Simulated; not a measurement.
# LuIn2Si2, single run

Run with:

```bash
dft run input.yaml --threads 1 --pin off --max-ram 2560MiB --backend cpu --events-out ev --progress --plain --runs-dir out
```

input.yaml:

```yaml
crystal:
  lattice:
    - [4.46605903, 0.00808875, -0.03218702]
    - [-2.22602409, 3.88738787, -0.00839538]
    - [-0.05118289, -0.04496529, 7.06091019]
  atoms:
    - { symbol: In, position: [0.249686, 0.599724, 0.599259] }
    - { symbol: In, position: [0.645859, 0.317995, 0.395613] }
    - { symbol: Lu, position: [0.977426, 0.96811, 0.963922] }
    - { symbol: Si, position: [0.303636, 0.741363, 0.303836] }
    - { symbol: Si, position: [0.591831, 0.256714, 0.747342] }
kpoints:
  mp_grid: { grid: [5, 5, 3], shift: [0.0, 0.5, 0.5] }
magnetization:
  spin_polarized: false
scf:
  occupations: { method: fermi_dirac }
  convergence: { dr2_threshold: 1.0e-05 }
hamiltonian:
  pseudopotentials: { kind: paw }
  xc: pbesol
basis:
  ecutwfc: 420
output:
  forces: true
  stress: true
  eigenvalues: true
  write_density: true
  write_potential: true
  elf: true
  volumetric_format: npy
```

Origin of the cell: a known structure type with other elements, at an estimated volume, so it need not be a known compound.

The smearing width isn't typed, so it takes its default of 0.1 eV.

Output (shortened):

```
Warning: scf.convergence.dr2_threshold = 1e-5 eV is looser than this run's default, which is 1e-7 eV or tighter. The error in the forces grows as the threshold's square root, so leave the key […]
Warning: output.stress: scf.convergence.dr2_threshold = 1e-5 eV is looser than the 5e-10 eV advised for a printed stress (1e-10 eV for each atom of the cell: 5). What an SCF threshold leaves […]
Pseudopotentials: kind: paw
Pseudopotential: In, paw, valence charge 13, recommended cutoff 420 eV (normal), In.paw
Pseudopotential: Lu, paw, valence charge 25, recommended cutoff 420 eV (normal), Lu.paw
Pseudopotential: Si, paw, valence charge 4, recommended cutoff 420 eV (normal), Si.paw
Functional definition: PBEsol
  exchange = pbesol_x
  correlation = pbesol_c
Crystal: 5 atoms, lattice volume = 122.702 Å³
Basis set: ecut = 420 eV, 2397 PW (Γ), exchange–correlation on 60×60×96 points (8 copies of the dense FFT grid, shifted against one another)
Bands: 36, of which v1, the nominal top of the filled ones, is band 30 counted from 1 (29 counted from 0)
Symmetry: 1 space group operations
Space group: P1 (ITA 1), of the structure as read, at distance tolerance 5.0e-5 Å
[… 10 lines left out …]
Initial density: superposition of atomic densities (neutral atoms: chi_scale 0, normalization atom), corrected by the library's trained network
Functional: x = pbesol(κ = 0.804, μ = 0.123457), c = pbesol(β = 0.046)
SCF iter   1: F=—  HF=-26902.591771 eV  Δρ=5.58e-3  dr2=1.01e-1
SCF iter   2: F=—  HF=-26902.580765 eV  Δρ=2.99e-3  dr2=3.10e-2
SCF iter   3: F=—  HF=-26902.574797 eV  Δρ=7.67e-4  dr2=1.49e-3
SCF iter   4: F=—  HF=-26902.574315 eV  Δρ=6.28e-4  dr2=7.46e-4
SCF iter   5: F=—  HF=-26902.574043 eV  Δρ=2.34e-4  dr2=1.81e-4
SCF iter   6: F=—  HF=-26902.574015 eV  Δρ=9.51e-5  dr2=3.19e-5
SCF iter   7: F=-26902.574009 eV  HF=-26902.574010 eV  Δρ=2.77e-5  dr2=1.88e-6
SCF 1 converged in 7 iterations: F = -26902.574009 eV  dr2 = 1.88e-6
SCF converged after 7 iterations
Free energy (F): -26902.574009 eV
Harris-Foulkes:  -26902.574010 eV  (|F-HF|=1.43e-6)
Internal energy: -26902.506291 eV  (E = F + TS)
E sigma→0 (E₀):  -26902.540150 eV
Entropy (-TS):   -0.067718 eV (-13.544 meV/atom)
[… 18 lines left out …]
  atom   1  In     0.905948    -1.262999     7.259272
  atom   2  In    -0.829102     2.241848    -2.118510
  atom   3  Lu    -0.127545    -0.220048     0.368809
  atom   4  Si    -0.002857    -1.213265    -7.537217
  atom   5  Si     0.053553     0.454471     2.027317
  max |Σ_I F_I| component: 3.29e-4 eV/Å
--- Stress (GPa, compression-positive) ---
       -1.011264       3.644844       0.931700
        3.644843       6.151180      -0.387847
        0.931699      -0.387848      15.501824
  P = ⅓ Tr σ = 6.8806 GPa (68.806 kbar)
```

Caveats: no moments, though an odd count or open d shells may carry them; no spin-orbit coupling, though heavy elements are present; settings drawn outside the advised range, so the result may not be the system's; the SCF threshold is loose for forces; the SCF threshold is looser than advised for a stress; the given cell is far from equilibrium, with atoms too close or a volume far off; the k mesh is coarse if the cell is a metal.

The run took 13 s of wall time on 1 CPU thread(s) of a shared host, from the program's own first density.
